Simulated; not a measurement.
Problem. NbAs in space group I4_1md (No. 109; Nb on 4a, As on 4a) is relaxed with LDA in a plane-wave PAW code. What lattice parameters of the conventional cell result?

Solution. a = 3.417 Å, c = 11.532 Å.

Problem. Give the free coordinates with the occupied sites.

Solution. In one choice of origin and axes:

| atom | site | symmetry | x | y | z |
|---|---|---|---|---|---|
| Nb | 4a | 2mm. | 0.0000 | 0.0000 | 0.7488 |
| As | 4a | 2mm. | 0.0000 | 0.0000 | 0.1672 |

Problem. Is it a metal or does it have a gap at this level?

Solution. No gap at this level.

Symmetry was held in the LDA relaxation. No spin polarisation was allowed. A small band overlap can be real or an error of a semilocal functional. Spin–orbit coupling is left out wherever it is not named.

Potentials: the later of the program's two PAW sets.
